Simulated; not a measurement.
Given:

InSb:
```xyz
2
Lattice="-2.1108 2.1759 3.0279 2.1108 -2.1759 3.0279 2.1108 2.1759 -3.0279" Properties=species:S:1:pos:R:3 pbc="T T T"
In     0.0000     0.0000     0.0000
Sb     0.0000     0.0000     3.0279
```

This is the r²SCAN+D4-relaxed structure.

All from plane-wave PAW r²SCAN+D4, unless another level is named. Estimate the electronic character.

metallic (no gap).

Next, the density of states at the Fermi level?

0.59 states/eV per atom (mean over ±0.08 eV).

Predict the gap with spin–orbit coupling.

none (metallic).

Space group Immm (nearly rock salt). The start of the workflow was typed in or built on a structure type; the Crystallography Open Database copy checked does not list it. It is not the phase usual at ambient conditions (space group No. 216). The cell lies within 0.15 Å of space group Fm-3m (rock salt), so the lower symmetry may be a remainder of the relaxation. The cell keeps a stress of up to 0.2 GPa. The r²SCAN+D4 relaxation kept the symmetry of its start; its stability against distortions is not shown here. Scalar-relativistic: spin–orbit coupling is off unless named, which matters more the heavier the elements.

Potentials: the later of the program's two PAW sets.
